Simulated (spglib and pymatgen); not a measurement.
HgF: one structure

```cif
data_F4Hg4
_chemical_formula_sum 'Hg4 F4'
_space_group_name_H-M_alt 'I4/mmm'
_space_group_IT_number 139
_space_group_name_Hall '-I 4 2'
_cell_length_a 3.65895
_cell_length_b 3.65895
_cell_length_c 11.04550
_cell_angle_alpha 90.000
_cell_angle_beta 90.000
_cell_angle_gamma 90.000
loop_
_atom_site_label
_atom_site_type_symbol
_atom_site_symmetry_multiplicity
_atom_site_Wyckoff_symbol
_atom_site_fract_x
_atom_site_fract_y
_atom_site_fract_z
_atom_site_occupancy
Hg1 Hg 4 e 0.00000 0.00000 0.11548 1
F1 F 4 e 0.00000 0.00000 0.31185 1
```

Task: List the strongest reflections for Fe Kα radiation (λ = 1.93735 Å).

Result: Simulated powder pattern, Fe Kα, λ = 1.93735 Å (kinematic, ideal powder, no thermal factors, no anomalous dispersion; the 30 strongest lines at most, above 1 %, up to 2θ = 90°):

```json
[
 {"2θ (°)": "32.39", "I/Imax (%)": "100", "hkl": "(101)"},
 {"2θ (°)": "41.07", "I/Imax (%)": "26", "hkl": "(004)"},
 {"2θ (°)": "43.83", "I/Imax (%)": "21", "hkl": "(103)"},
 {"2θ (°)": "43.97", "I/Imax (%)": "55", "hkl": "(110)"},
 {"2θ (°)": "61.62", "I/Imax (%)": "33", "hkl": "(105)"},
 {"2θ (°)": "61.74", "I/Imax (%)": "33", "hkl": "(114)"},
 {"2θ (°)": "63.94", "I/Imax (%)": "19", "hkl": "(200)"},
 {"2θ (°)": "73.52", "I/Imax (%)": "23", "hkl": "(211)"},
 {"2θ (°)": "78.86", "I/Imax (%)": "17", "hkl": "(204)"},
 {"2θ (°)": "80.45", "I/Imax (%)": "1.6", "hkl": "(116)"},
 {"2θ (°)": "80.75", "I/Imax (%)": "8.7", "hkl": "(213)"},
 {"2θ (°)": "83.91", "I/Imax (%)": "2.5", "hkl": "(107)"},
 {"2θ (°)": "89.11", "I/Imax (%)": "2.4", "hkl": "(008)"}
]
```

Structure: Materials Project mp-706, relaxed with DFT. Worked out with spglib and pymatgen to 0.01 Å.
